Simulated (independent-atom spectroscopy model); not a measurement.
## X-ray reflectivity of La / SiC

Calculated: specular X-ray reflectivity by Parratt recursion with Névot-Croce roughness and Henke factors; no beam divergence or background; θ is the grazing angle of incidence, not 2θ. Photon energy 10000 eV; layers from the top.

```
layer  density (g/cm³)  thickness (nm)  roughness of its top (nm)
   La                6            2.15                       0.69
  SiC             3.21       substrate                       0.72
```

(θ (°), log₁₀ R): (0.100, -0.04), (0.150, -0.06), (0.200, -0.11), (0.250, -1.04), (0.300, -1.46), (0.350, -1.74), (0.400, -1.97), (0.450, -2.16), (0.500, -2.33), (0.550, -2.50), (0.600, -2.65), (0.650, -2.80), (0.700, -2.95), (0.750, -3.10), (0.800, -3.26), (0.850, -3.41), (0.900, -3.57), (0.950, -3.73), (1.000, -3.89), (1.050, -4.06), (1.100, -4.24), (1.150, -4.42), (1.200, -4.60), (1.250, -4.80), (1.300, -4.99), (1.350, -5.20), (1.400, -5.41), (1.450, -5.62), (1.500, -5.83), (1.550, -6.04), (1.600, -6.25), (1.650, -6.44), (1.700, -6.61), (1.750, -6.77), (1.800, -6.91), (1.850, -7.04), (1.900, -7.16), (1.950, -7.28), (2.000, -7.40), (2.050, -7.53), (2.100, -7.66), (2.150, -7.79), (2.200, -7.94), (2.250, -8.09), (2.300, -8.25), (2.350, -8.42), (2.400, -8.59), (2.450, -8.77), (2.500, -8.97)

The reflectivity stays below one half from 0.25° on. Away from its ends the grid shows no minima deeper than 0.02 in log₁₀ R, and log₁₀ R is -9.0 at 2.5°.
